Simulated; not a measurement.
SiOs:
```cif
data_Os4Si4
_chemical_formula_sum 'Si4 Os4'
_space_group_name_H-M_alt 'P 1'
_space_group_IT_number 1
_cell_length_a 4.75781
_cell_length_b 4.75781
_cell_length_c 4.75781
_cell_angle_alpha 90.000
_cell_angle_beta 90.000
_cell_angle_gamma 90.000
loop_
_space_group_symop_operation_xyz
  'x, y, z'
loop_
_atom_site_label
_atom_site_type_symbol
_atom_site_fract_x
_atom_site_fract_y
_atom_site_fract_z
_atom_site_occupancy
Si1 Si 0.16446 0.33554 0.66446 1
Si2 Si 0.33554 0.66446 0.16446 1
Si3 Si 0.66446 0.16446 0.33554 1
Si4 Si 0.83554 0.83554 0.83554 1
Os1 Os 0.87641 0.62359 0.37641 1
Os2 Os 0.62359 0.37641 0.87641 1
Os3 Os 0.37641 0.87641 0.62359 1
Os4 Os 0.12359 0.12359 0.12359 1
```

Relaxed with r²SCAN.

Task: Give the optical modes at the zone centre with their infrared and Raman activity from DFPT, r²SCAN (plane waves, PAW).

Result: Transverse frequencies, without the LO–TO term; a row sums one degenerate level.

| ω (cm⁻¹) | degeneracy | IR ((D/Å)²/amu) | Raman (Å⁴/amu) | activity | symmetry |
|---|---|---|---|---|---|
| 125 | 1 | 0.00 | 3800 | Raman | A |
| 135 | 2 | 0.00 | 15 | Raman | E |
| 160 | 3 | 1.61 | 640 | IR+Raman | T |
| 214 | 3 | 0.29 | 100 | IR+Raman | T |
| 305 | 2 | 0.00 | 1100 | Raman | E |
| 306 | 3 | 118.17 | 250 | IR+Raman | T |
| 328 | 3 | 22.72 | 72 | IR+Raman | T |
| 446 | 1 | 0.00 | 5800 | Raman | A |
| 478 | 3 | 63.52 | 560 | IR+Raman | T |

Task: How high does the top mode go among those that the LO–TO term moves?

Result: 506 cm⁻¹ for q along x.

Space group P2_13. The first step of the workflow began from a Materials Project structure, measured or hypothetical; the Crystallography Open Database files this formula in space group No. 198, but the cells were not matched. Its standing as an ambient phase is unchecked. Symmetry was held in the r²SCAN relaxation; its stability against distortions is not shown here. The run is not spin-polarised. Scalar-relativistic: spin–orbit coupling is off unless named, which matters more the heavier the elements.

Potentials: the later of the program's two PAW sets.
